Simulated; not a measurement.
## CaLuBi2O4, settings compared

The input file (plane waves):

```yaml
crystal:
  lattice:
    - [3.800866, 0.0, 0.0]
    - [0.0, 3.800866, 0.0]
    - [0.0, 0.0, 9.025176]
  atoms:
    - { symbol: Lu, position: [0.0, 0.0, 0.0] }
    - { symbol: Bi, position: [0.5, 0.5, 0.7293] }
    - { symbol: Bi, position: [0.5, 0.5, 0.2707] }
    - { symbol: O, position: [0.5, 0.0, 0.854] }
    - { symbol: O, position: [0.0, 0.5, 0.854] }
    - { symbol: O, position: [0.5, 0.0, 0.146] }
    - { symbol: O, position: [0.0, 0.5, 0.146] }
    - { symbol: Ca, position: [0.0, 0.0, 0.5] }
  symmetry: { tolerance: 0.0003 }
kpoints:
  mp_grid: { grid: [5, 5, 2], shift: [0, 0, 0] }
magnetization:
  spin_polarized: false
scf:
  occupations: { method: fermi_dirac }
hamiltonian:
  pseudopotentials: { kind: paw }
  xc: pbe
basis:
  ecutwfc: 420
output:
  forces: true
  stress: true
  eigenvalues: true
  write_density: true
  write_potential: true
  elf: true
  volumetric_format: npy
```

Run with:

```bash
dft run input.yaml --threads 1 --pin off --max-ram 2560MiB --backend cpu --events-out ev --progress --plain --runs-dir out
```

Origin of the cell: a known structure type with other elements, at an estimated volume, so it need not be a known compound.

The smearing width isn't typed, so it takes its default of 0.1 eV.

Output of this run (shortened):

```
SCF iter   1: F=—  HF=-43613.805432 eV  Δρ=3.13e-3  dr2=1.27e-2
SCF iter   2: F=—  HF=-43613.804970 eV  Δρ=1.63e-3  dr2=4.88e-3  defer=1
SCF iter   3: F=—  HF=-43613.804873 eV  Δρ=1.19e-3  dr2=1.97e-3  defer=1
SCF iter   4: F=—  HF=-43613.803897 eV  Δρ=6.78e-4  dr2=7.63e-4  defer=1
SCF iter   5: F=—  HF=-43613.803704 eV  Δρ=2.09e-4  dr2=1.78e-4  defer=1
SCF iter   6: F=—  HF=-43613.803691 eV  Δρ=1.08e-4  dr2=3.95e-5  defer=1
SCF iter   7: F=—  HF=-43613.803713 eV  Δρ=2.39e-5  dr2=2.35e-6  defer=1
SCF iter   8: F=-43613.803713 eV  HF=-43613.803713 eV  Δρ=3.81e-6  dr2=3.31e-8
SCF 1 converged in 8 iterations: F = -43613.803713 eV  dr2 = 3.31e-8
SCF converged after 8 iterations
Free energy (F): -43613.803713 eV
Harris-Foulkes:  -43613.803713 eV  (|F-HF|=1.36e-8)
Internal energy: -43613.682454 eV  (E = F + TS)
E sigma→0 (E₀):  -43613.743083 eV
Entropy (-TS):   -0.121259 eV (-15.157 meV/atom)
Fermi energy:    13.165454 eV
--- Per-component energies (eV) ---
  E_band       = -177.147845
  E_kinetic    = 2014.769802
  E_local      = -14568.119903  (includes V_loc(G=0)·N_el)
  E_nonlocal   = 1963.115292
  E_hartree    = 5973.395097
  E_xc         = -957.635759
  E_vxc        = -1101.056234  (∫ρ·V_xc dr)
  E_paw        = -30195.719201  (= ΣΔE_a)
  E_vpaw       = -432.662037  (= ΣTr[D̂ρ^β])
  E_aug_tail   = 0.008916  (compensation charges beyond the density's cutoff)
  E_ewald      = -7843.496698
  E_smearing   = -0.121259  (= −TS)
  Σ components = -43613.803713   (vs F -43613.803713, Δ=0.00e0)
--- Forces (eV/Å), atoms counted from 1 ---
  atom   1  Lu     0.000000    -0.000000     0.000000
  atom   2  Bi    -0.000000     0.000000    -1.214597
  atom   3  Bi     0.000000    -0.000000     1.214597
  atom   4  O      0.000000     0.000000     0.408087
  atom   5  O      0.000000     0.000000     0.408087
  atom   6  O     -0.000000     0.000000    -0.408087
  atom   7  O     -0.000000     0.000000    -0.408087
  atom   8  Ca     0.000000    -0.000000    -0.000000
  max |Σ_I F_I| component: 5.55e-17 eV/Å
--- Stress (GPa, compression-positive) ---
       13.550383       0.000000       0.000000
        0.000000      13.550383      -0.000000
        0.000000      -0.000000      12.711548
  P = ⅓ Tr σ = 13.2708 GPa (132.708 kbar)
```

The same input was run again with these changes:

1. `accuracy` default → high
2. `hamiltonian.hubbard` default → { sites: [{ species: O, l: p, u_eff: 40.0 }] }; `scf.max_iter` default → 75

```tsv
run	end	SCF iterations	P (GPa)	max force component (eV/Å)	moment (μB)	ΔE(σ→0) (meV/atom)
base	converged	8	13.27	1.215	–	0
1	converged	11	13.27	1.215	–	0.00
2	converged	15	15.41	3.374	–	–
```

Energies are compared only where functional, datasets, charge and starting cell are the same.

Not properties of the system: run 2 (an enormous U).

Caveats of the base run: no moments, though an odd count or open d shells may carry them; no spin-orbit coupling, though heavy elements are present; the k mesh is coarse if the cell is a metal.

The base run took 4.8 s on 1 thread of Intel(R) Xeon(R) 6975P-C (Granite Rapids), on a shared host, peak memory 0.58 GiB, from the program's own first density.
